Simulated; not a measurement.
# A Si vacancy next to a Ge vacancy in zincblende SiGe, 62 atoms, charge +1

The calculation used an electronic-structure code, DFT, PBEsol, PAW, plane waves.

Command:

```sh
dft run in.yaml --threads 4 --pin off --max-ram 42750MiB --runs-dir r --events-out ev --progress --plain --backend cuda --devices 0, --max-vram 37GiB
```

The input less its lattice and atoms (starting moments on atoms near the defect: 1 μB in all):

```yaml
crystal:
  symmetry: { detect: false }
kpoints:
  mp_grid: { grid: [1, 1, 1], shift: [0.25, 0.25, 0.25] }
hamiltonian:
  xc: pbesol
total_charge: 1
magnetization:
  spin_polarized: true
scf:
  occupations: { method: fermi_dirac, width: 0.01 }
relax:
  f_tol: 0.03
  max_steps: 80
  escape_saddle: false
  adjacent_minimum: "off"
output:
  forces: true
  eigenvalues: true
  populations: true
  charged_corrections: { epsilon: 14 }
```

Start:

```
Si Ge
1.0
    11.07950    0.00000    0.00000
     0.00000   11.07950    0.00000
     0.00000    0.00000   11.07950
Si Ge
31 31
Direct
  0.00299 0.99896 0.00014
  0.99894 0.99830 0.50171
  0.00039 0.50196 0.00266
  0.00277 0.50035 0.50216
  0.49877 0.99980 0.99996
  0.50037 0.99959 0.49962
  0.50058 0.49813 0.99955
  0.24696 0.24833 0.99907
  0.25154 0.24905 0.50474
  0.25416 0.75101 0.00211
  0.25146 0.74815 0.49651
  0.74992 0.24927 0.00427
  0.75013 0.25312 0.49886
  0.74834 0.75084 0.99787
  0.75205 0.74755 0.49966
  0.24988 0.00278 0.25069
  0.25317 0.99929 0.75018
  0.25442 0.50230 0.24838
  0.24916 0.49861 0.75088
  0.75013 0.00047 0.24686
  0.75409 0.00064 0.75011
  0.75055 0.49950 0.25079
  0.74699 0.49908 0.74772
  0.99909 0.24899 0.24799
  0.99968 0.24867 0.75288
  0.00278 0.75058 0.25051
  0.00235 0.74920 0.74861
  0.50029 0.25016 0.24893
  0.50002 0.24904 0.74856
  0.49997 0.75201 0.24899
  0.49892 0.75217 0.74959
  0.12655 0.12529 0.12453
  0.12827 0.13031 0.62606
  0.12395 0.62345 0.12331
  0.12238 0.62403 0.62704
  0.62373 0.12492 0.12210
  0.62433 0.12373 0.62679
  0.62579 0.62314 0.12298
  0.37547 0.37480 0.12326
  0.37879 0.37423 0.62809
  0.37481 0.87565 0.12431
  0.37439 0.87684 0.62451
  0.87028 0.37224 0.12399
  0.87503 0.37456 0.62378
  0.87441 0.87358 0.12314
  0.87447 0.87646 0.62488
  0.37435 0.12535 0.37170
  0.37601 0.12695 0.87634
  0.37730 0.62341 0.37379
  0.37497 0.62708 0.87436
  0.87242 0.12370 0.37277
  0.87752 0.12775 0.87606
  0.87277 0.62545 0.37361
  0.87379 0.62660 0.87355
  0.12576 0.37276 0.37781
  0.12648 0.37683 0.87189
  0.12444 0.87457 0.37642
  0.12098 0.87652 0.87665
  0.62576 0.37803 0.37273
  0.62489 0.37551 0.87570
  0.62273 0.87467 0.37924
  0.62560 0.87684 0.87459
```

Steps:

| step | energy less the first (eV) | largest force component (eV/Å) |
| --- | --- | --- |
| start | 0.000 | 0.914 |
| 1 | -0.667 | 0.221 |
| 2 | -0.735 | 0.073 |
| 3 | -0.744 | 0.047 |
| 4 | -0.748 | 0.041 |
| 5 | -0.752 | 0.042 |
| 6 | -0.755 | 0.120 |
| 7 | -0.761 | 0.037 |
| 8 | -0.763 | 0.017 |

A structure on the way, about -0.75 eV from the start:

```xyz
62
Lattice="11.0795 0.0000 0.0000 0.0000 11.0795 0.0000 0.0000 0.0000 11.0795" Properties=species:S:1:pos:R:3 pbc="T T T"
Si    0.0112    0.0095   11.0776
Si   11.0787   11.0773    5.5367
Si   11.0702    5.5439   11.0680
Si   11.0770    5.5473    5.5402
Si    5.5439   11.0699   11.0683
Si    5.5498   11.0745    5.5403
Si    5.5305    5.5288    0.0187
Si    2.7574    2.7562   11.0586
Si    2.7872    2.7865    5.5543
Si    2.8013    8.3081   11.0617
Si    2.8567    8.2191    5.5507
Si    8.3091    2.8015   11.0601
Si    8.2207    2.8568    5.5491
Si    8.3405    8.3397    0.0128
Si    8.2408    8.2367    5.6836
Si    2.7760   11.0672    2.7715
Si    2.8120   11.0424    8.2996
Si    2.7684    5.5075    2.7746
Si    2.8164    5.5273    8.2574
Si    8.3162   11.0768    2.7967
Si    8.3278    0.0171    8.3057
Si    8.2683    5.5676    2.7958
Si    8.1844    5.7407    8.2717
Si   11.0689    2.7740    2.7713
Si   11.0425    2.8112    8.2994
Si   11.0785    8.3151    2.7964
Si    0.0192    8.3273    8.3069
Si    5.5097    2.7669    2.7752
Si    5.5289    2.8183    8.2565
Si    5.5687    8.2649    2.7991
Si    5.7369    8.1841    8.2755
Ge    1.3813    1.3795    1.3903
Ge    1.3881    1.3872    6.9280
Ge    1.3890    6.9232    1.3822
Ge    1.3931    6.9194    6.9299
Ge    6.9246    1.3872    1.3816
Ge    6.9205    1.3934    6.9290
Ge    6.9396    6.9389    1.3587
Ge    4.1294    4.1279    1.3691
Ge    4.2460    4.2484    6.7758
Ge    4.1589    9.6696    1.3974
Ge    4.2646    9.5990    6.9249
Ge    9.6723    4.1571    1.3969
Ge    9.6008    4.2638    6.9255
Ge    9.7127    9.7117    1.4073
Ge    9.6876    9.6855    6.9216
Ge    4.1389    1.3712    4.1645
Ge    4.1527    1.3897    9.6671
Ge    4.2457    6.7712    4.1675
Ge    4.2061    6.9001    9.6534
Ge    9.6595    1.4220    4.1644
Ge    9.6955    1.4013    9.6957
Ge    9.6507    6.9313    4.2053
Ge    9.6876    6.9562    9.6786
Ge    1.3713    4.1368    4.1639
Ge    1.3884    4.1509    9.6690
Ge    1.4234    9.6582    4.1644
Ge    1.4033    9.6952    9.6955
Ge    6.7747    4.2466    4.1651
Ge    6.9024    4.2075    9.6518
Ge    6.9342    9.6473    4.2070
Ge    6.9561    9.6871    9.6790
```

End:

```xyz
62
Lattice="11.0795 0.0000 0.0000 0.0000 11.0795 0.0000 0.0000 0.0000 11.0795" Properties=species:S:1:pos:R:3 pbc="T T T"
Si    0.0161    0.0146   11.0695
Si    0.0048    0.0034    5.5333
Si   11.0580    5.5473   11.0500
Si   11.0552    5.5605    5.5548
Si    5.5483   11.0564   11.0500
Si    5.5608   11.0542    5.5544
Si    5.5134    5.5119    0.0519
Si    2.7560    2.7547   11.0510
Si    2.7750    2.7737    5.5360
Si    2.8065    8.3053   11.0535
Si    2.8572    8.2367    5.5628
Si    8.3064    2.8051   11.0547
Si    8.2369    2.8557    5.5626
Si    8.3518    8.3509    0.0288
Si    8.2536    8.2538    5.6488
Si    2.7778   11.0649    2.7658
Si    2.8378   11.0170    8.2860
Si    2.7445    5.5039    2.7765
Si    2.8203    5.5544    8.2676
Si    8.3177    0.0150    2.7838
Si    8.3358    0.0077    8.3085
Si    8.2722    5.5754    2.8040
Si    8.0501    5.8531    8.2792
Si   11.0661    2.7770    2.7660
Si   11.0182    2.8365    8.2867
Si    0.0159    8.3157    2.7845
Si    0.0089    8.3336    8.3081
Si    5.5048    2.7436    2.7769
Si    5.5554    2.8185    8.2672
Si    5.5773    8.2724    2.8036
Si    5.8561    8.0494    8.2788
Ge    1.3835    1.3824    1.3874
Ge    1.3864    1.3856    6.9341
Ge    1.3864    6.9239    1.3620
Ge    1.3876    6.9302    6.9310
Ge    6.9247    1.3851    1.3625
Ge    6.9314    1.3856    6.9312
Ge    6.9391    6.9379    1.3625
Ge    4.1127    4.1117    1.3925
Ge    4.2012    4.2000    6.8138
Ge    4.1587    9.6677    1.3930
Ge    4.3308    9.5366    6.9498
Ge    9.6687    4.1580    1.3936
Ge    9.5378    4.3286    6.9494
Ge    9.7265    9.7248    1.4128
Ge    9.6934    9.6922    6.9105
Ge    4.1433    1.3460    4.1752
Ge    4.1504    1.3852    9.6591
Ge    4.2043    6.7990    4.1509
Ge    4.2285    6.9011    9.6735
Ge    9.6654    1.4268    4.1633
Ge    9.6983    1.4071    9.6909
Ge    9.6681    6.9510    4.1900
Ge    9.6662    6.9630    9.6721
Ge    1.3470    4.1425    4.1763
Ge    1.3867    4.1492    9.6590
Ge    1.4277    9.6641    4.1631
Ge    1.4075    9.6971    9.6902
Ge    6.7979    4.2047    4.1529
Ge    6.9019    4.2260    9.6744
Ge    6.9522    9.6689    4.1899
Ge    6.9644    9.6655    9.6720
```

The run converged.

Time: 19 s of wall time on one NVIDIA H100 with 4 processor threads, on a host shared with other runs; peak host memory 1.6 GiB.

Question: How much energy did the relaxation gain, and which atom moved most?

Answer: 0.76 eV in 8 steps, from a start with small random displacements; atom 31 (Si) moved 0.44 Å, the median atom 0.06 Å (drift of the whole cell removed).

The moment started at 1 μB and ended at 1.0 μB; no other spin state is shown. The one k point has no symmetry partners, which can distort the end along one axis.
